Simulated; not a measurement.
# Nb$_{2}$CN under strains and displacements

Method: DFT PBE, scalar-relativistic, plane waves, PAW.

Settings: cutoff 420 eV, Γ-centred mesh 14×14×14 on the computed 4-atom cell, Gaussian smearing of 0.10 eV; no spin polarisation.

Reference cell:

```yaml
crystal:
  lattice:
    - [1.58842, 0.91707, 5.18997]
    - [-1.58842, 0.91707, 5.18997]
    - [0.00000, -1.83414, 5.18997]
  atoms:
    - { symbol: Nb, position: [0.74340, 0.74340, 0.74340] }
    - { symbol: Nb, position: [0.25660, 0.25660, 0.25660] }
    - { symbol: C, position: [0.00000, 0.00000, 0.00000] }
    - { symbol: N, position: [0.50000, 0.50000, 0.50000] }
```

Each variant moves atoms of this cell by the vectors given, if any (Å), and then applies a symmetric strain (tensor components, Cartesian axes). The reference cell isn't relaxed at this level. Energies are per atom at zero smearing, counted from the lowest variant. Pressure is positive in compression.

1. strain (xx yy zz yz xz xy, %) -0.54 -2.68 1.19 -0.75 0.09 -0.71; moves: Nb1 (0.151, -0.105, 0.277); Nb2 (-0.087, 0.101, 0.014); C3 (0.001, -0.014, 0.048); N4 (-0.065, 0.018, -0.339)
2. strain (xx yy zz yz xz xy, %) -2.30 -1.15 -1.84 0.31 0.53 -1.00; moves: Nb1 (0.013, 0.103, -0.005); Nb2 (-0.096, 0.041, 0.005); C3 (0.018, -0.032, 0.000); N4 (0.065, -0.113, 0.000)
3. strain (xx yy zz yz xz xy, %) -1.86 -3.69 -2.52 -0.32 0.00 0.00; moves: Nb1 (0.000, 0.035, 0.031); Nb2 (0.000, 0.128, 0.054); C3 (0.000, -0.083, -0.016); N4 (0.000, -0.080, -0.069)

(1) Order the variants by energy, lowest first.

(2) Order them by pressure, highest first.

Spin polarisation was left out, and a magnetic state may lie lower.

Results:

(1) 2 (0.0 meV/atom), 3 (63.7 meV/atom), 1 (350.6 meV/atom).

(2) 3 (28.18 GPa), 1 (21.11 GPa), 2 (16.55 GPa).

Timing: 3 timed runs behind this (PBE single point; inputs of 4 atoms) needed 31 to 41 s of wall time each, on one thread (processor not recorded). Launch command: `dft run input.yaml --threads 1 --pin off --max-ram 1331MiB --backend cpu --events-out ev --progress --plain --runs-dir out`. The program was a development build.
